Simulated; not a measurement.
Calculated with an electronic-structure code: ZrB, relaxation

Input:

```yaml
crystal:
  lattice:
    - [2.969049, 0.0, 0.0]
    - [0.0, 2.969049, 0.0]
    - [0.0, 0.0, 2.969049]
  atoms:
    - { symbol: Zr, position: [0.5, 0.5, 0.5] }
    - { symbol: B, position: [0.0, 0.0, 0.0] }
  symmetry: { tolerance: 0.0003 }
kpoints:
  mp_grid: { grid: [11, 11, 11], shift: [0, 0, 0] }
magnetization:
  spin_polarized: false
scf:
  occupations: { method: gaussian, width: 0.0708 }
  lower_state_search: "off"
hamiltonian:
  pseudopotentials: { kind: paw }
  xc: pbe
basis:
  ecutwfc: 420
  fft_grid_basis: typed
relax:
  max_steps: 60
  cell: { p_target: 0.0 }
output:
  forces: true
  stress: true
  eigenvalues: true
  bader: true
  populations: true
  elf: true
  write_potential: true
  volumetric_format: npy
  dos:
    e_range: [-12, 8]
    de: 0.05
    projected: { site_lists: { B: [B], Zr: [Zr] } }
  write_density: true
checkpoint:
  read: saved_state
```

Launch command:

```bash
dft run input.yaml --threads 2 --pin off --max-ram 2560MiB --backend cpu --events-out ev --progress --plain --runs-dir out
```

Origin of the cell: a known structure type with other elements, at an estimated volume, so it need not be a known compound.

The saved state is a converged single point of the same cell.

Output (shortened):

```
Pseudopotentials: kind: paw
Pseudopotential: Zr, paw, valence charge 12, recommended cutoff 420 eV (normal), Zr.paw
Pseudopotential: B, paw, valence charge 3, recommended cutoff 420 eV (normal), B.paw
Functional definition: PBE
  exchange = pbe_x(kappa = kappa, mu = beta*pi^2/3)
  correlation = pbe_c(beta = beta)
Crystal: 2 atoms, lattice volume = 26.173 Å³
Basis set: ecut = 420 eV, 485 PW (Γ), exchange–correlation on 40×40×40 points (8 copies of the dense FFT grid, shifted against one another)
Bands: 12, of which v1, the nominal top of the filled ones, is band 8 counted from 1 (7 counted from 0)
Symmetry: 48 space group operations
Space group: Pm-3m (ITA 221), of the structure as read, at distance tolerance 8.9e-4 Å
[… 6 lines left out …]
Initial density: read from a saved state, or passed on in memory by an earlier SCF of this step, an earlier step, the calling program or the single point that the run made first
Functional: x = pbe(κ = 0.804, μ = 0.219515), c = pbe(β = 0.066725)
SCF iter   1: F=—  HF=-4339.465903 eV  Δρ=5.18e-3  dr2=1.28e-2
SCF iter   2: F=—  HF=-4339.462987 eV  Δρ=1.65e-3  dr2=1.31e-3
SCF iter   3: F=—  HF=-4339.462640 eV  Δρ=2.14e-4  dr2=8.50e-6
SCF iter   4: F=—  HF=-4339.462686 eV  Δρ=3.45e-5  dr2=3.94e-7
SCF iter   5: F=-4339.462686 eV  HF=-4339.462686 eV  Δρ=3.49e-6  dr2=3.05e-9
SCF iter   6: F=-4339.462686 eV  HF=-4339.462686 eV  Δρ=4.78e-7  dr2=2.62e-11
relax step   1: F+E_penalty+E_count = -4339.462686 eV  Δ(F+E_penalty+E_count) = +0.000e0 eV  max|allowed force component| = 0.0 eV/Å  Δτ_max = 0.0000 Å  P = +9.330 GPa  Ω = 26.173 Å³  (6 SCF […]
relax step   2: F+E_penalty+E_count = -4339.454929 eV  Δ(F+E_penalty+E_count) = +7.757e-3 eV  max|allowed force component| = 0.0 eV/Å  Δτ_max = 0.0000 Å  P = -8.181 GPa  Ω = 29.306 Å³  energy […]
relax step   3: F+E_penalty+E_count = -4339.501659 eV  Δ(F+E_penalty+E_count) = -3.897e-2 eV  max|allowed force component| = 0.0 eV/Å  Δτ_max = 0.0000 Å  P = -0.321 GPa  Ω = 27.667 Å³  energy […]
relax step   4: F+E_penalty+E_count = -4339.501754 eV  Δ(F+E_penalty+E_count) = -9.428e-5 eV  max|allowed force component| = 0.0 eV/Å  Δτ_max = 0.0000 Å  P = -0.004 GPa  Ω = 27.611 Å³  energy […]
relax step   5: F+E_penalty+E_count = -4339.502911 eV  Δ(F+E_penalty+E_count) = -1.157e-3 eV  max|allowed force component| = 0.0 eV/Å  Δτ_max = 0.0000 Å  P = +0.033 GPa  Ω = 27.611 Å³  stress off target by 3.32e-2 GPa […]
SCF 5 converged in 8 iterations: F = -4339.502911 eV  dr2 = 7.06e-18
basis re-selected at this cell: Δ(F+E_penalty+E_count) = -1.157e-3 eV, ΔP = +0.037 GPa vs the last step (what re-selecting the basis moved, of the pressure what is left beyond the Pulay corre […]
SCF converged after 8 iterations
Free energy (F): -4339.502911 eV
Harris-Foulkes:  -4339.502911 eV  (|F-HF|=9.09e-13)
Internal energy: -4339.497633 eV  (E = F + TS)
E sigma→0 (E₀):  -4339.500272 eV
Entropy (-TS):   -0.005278 eV (-2.639 meV/atom)
Fermi energy:    14.672271 eV
--- Per-component energies (eV) ---
  E_band       = -63.231749
  E_kinetic    = 379.571360
  E_local      = -603.901483  (includes V_loc(G=0)·N_el)
  E_nonlocal   = 92.299262
  E_hartree    = 190.428257
  E_xc         = -193.725728
  E_vxc        = -229.085360  (∫ρ·V_xc dr)
  E_paw        = -3032.535150  (= ΣΔE_a)
  E_vpaw       = -82.972066  (= ΣTr[D̂ρ^β])
  E_aug_tail   = 0.000022  (compensation charges beyond the density's cutoff)
  E_ewald      = -1171.634174
  E_smearing   = -0.005278  (= −TS)
  Σ components = -4339.502911   (vs F -4339.502911, Δ=0.00e0)
--- Forces (eV/Å), atoms counted from 1 ---
  atom   1  Zr    -0.000000     0.000000    -0.000000
  atom   2  B     -0.000000    -0.000000    -0.000000
  max |Σ_I F_I| component: 0.0 eV/Å
--- Stress (GPa, compression-positive) ---
        0.033219       0.000000       0.000000
        0.000000       0.033219       0.000000
       -0.000000       0.000000       0.033219
  P = ⅓ Tr σ = 0.0332 GPa (0.332 kbar)
--- Relaxed structure (4 steps of the walk, 3 accepted, 1 SCFs on fresh bases) ---
  F+E_penalty+E_count = -4339.502911 eV   max|allowed force component| = 0.0 eV/Å   (the final SCF, on the basis selected at the relaxed cell)
  cell:  # Å, volume = 27.6106 Å³
    - [3.022448, 0.0, 0.0]
    - [0.0, 3.022448, 0.0]
    - [0.0, 0.0, 3.022448]
  atoms:
    - { symbol: Zr, position: [0.5, 0.5, 0.5] }
    - { symbol: B, position: [0.0, 0.0, 0.0] }
--- Löwdin populations: 2 sites ---
  site symbol       q [e]
     0     Zr     11.4315
     1      B      3.5353
  spilling = 0.002215 (of n_electrons = 15.000000)
--- Bader charges: 2 sites ---
  site symbol  charge [e]  shift [e]
     0     Zr      1.2641     0.0002
     1      B     -1.2641     0.0002
  estimated error of the sums over rays = 6.2e-4 e
```

The starting structure.

Space group Pm-3m (No. 221); the run's cell has a = 2.969 Å, b = 2.969 Å, c = 2.969 Å, α = 90.00°, β = 90.00°, γ = 90.00°. Shortest distances: B–Zr 2.57 Å, Zr–Zr 2.97 Å, B–B 2.97 Å.

After:

Space group Pm-3m (No. 221); the run's cell has a = 3.022 Å, b = 3.022 Å, c = 3.022 Å, α = 90.00°, β = 90.00°, γ = 90.00°. Shortest distances: B–Zr 2.62 Å, Zr–Zr 3.02 Å, B–B 3.02 Å.

```yaml
Free_energy_lowered_by: 20.1 meV/atom
Volume_change: 5.49 %
Final_pressure: 0.03 GPa
Relaxation_steps_listed: 5
Formation_energy_elements_under_the_same_functional_gases_as_molecules_uncorrected: 0.125 eV/atom
```

Caveats: no moments, though an odd count or open d shells may carry them; the relaxation held the start's symmetry, so the end may be a saddle point.

The run took 12 s on 2 threads of Arm Neoverse N1 (shared host), peak memory 0.36 GiB, from a saved density.
